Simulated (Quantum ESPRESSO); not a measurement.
Band energies of GeS2 monolayer

```xyz
3
Lattice="3.4602 0.0000 0.0000 0.0000 3.4602 0.0000 0.0000 0.0000 15.8000" Properties=species:S:1:pos:R:3 pbc="T T T"
S      0.0000     1.7301    -1.4196
S      1.7301     0.0000     1.4196
Ge     0.0000     0.0000     0.0000
```

norm-conserving PBEsol (Quantum ESPRESSO, 78 Ry, with spin-orbit coupling); path MΓXM; energies in eV from the valence-band maximum.

| k (1/Å) | point | band 26 | band 27 | band 28 | band 29 | band 30 | band 31 | band 32 | band 33 |
|---|---|---|---|---|---|---|---|---|---|
| 0.00 | M | -1.89 | 1.85 | 1.85 | 3.03 | 3.03 | 3.06 | 3.06 | 6.44 |
| 0.21 |  | -1.72 | 1.90 | 1.90 | 3.26 | 3.27 | 3.34 | 3.35 | 6.50 |
| 0.43 |  | -1.40 | 2.26 | 2.28 | 3.75 | 3.78 | 3.94 | 3.94 | 6.75 |
| 0.64 |  | -1.09 | 2.86 | 2.89 | 4.16 | 4.20 | 4.39 | 4.39 | 6.11 |
| 0.96 |  | -0.70 | 2.39 | 2.42 | 3.20 | 3.25 | 4.95 | 4.96 | 5.10 |
| 1.18 |  | -0.46 | 1.56 | 1.57 | 2.05 | 2.08 | 5.26 | 5.26 | 5.54 |
| 1.28 | Γ | -0.41 | 1.42 | 1.42 | 1.89 | 1.89 | 5.19 | 5.19 | 5.79 |
| 1.38 |  | -0.42 | 1.52 | 1.53 | 2.06 | 2.08 | 5.25 | 5.25 | 5.55 |
| 1.69 |  | -0.27 | 1.75 | 1.75 | 3.85 | 3.90 | 4.73 | 4.78 | 5.56 |
| 1.89 |  | -0.12 | 1.73 | 1.73 | 3.90 | 3.97 | 5.18 | 5.21 | 5.31 |
| 2.09 |  | -0.01 | 1.65 | 1.65 | 4.19 | 4.24 | 4.91 | 4.94 | 5.03 |
| 2.19 | X | 0.00 | 1.64 | 1.64 | 4.33 | 4.33 | 4.86 | 4.86 | 4.93 |
| 2.39 |  | -0.36 | 2.12 | 2.15 | 4.37 | 4.40 | 4.77 | 4.80 | 4.84 |
| 2.60 |  | -1.08 | 2.31 | 2.33 | 3.77 | 3.78 | 4.36 | 4.36 | 6.24 |
| 2.80 |  | -1.59 | 1.99 | 2.00 | 3.43 | 3.44 | 3.59 | 3.60 | 6.45 |
| 3.10 | M | -1.89 | 1.85 | 1.85 | 3.03 | 3.03 | 3.06 | 3.06 | 6.44 |

The PBEsol gap is indirect, 1.42 eV, from X to Γ; the smallest direct gap is 1.64 eV. The valence-band maximum lies 5.58 eV below the vacuum level.

Geometry relaxed with PBEsol.

This is a model layer cut from the bulk structure; whether it is stable on its own was not checked.
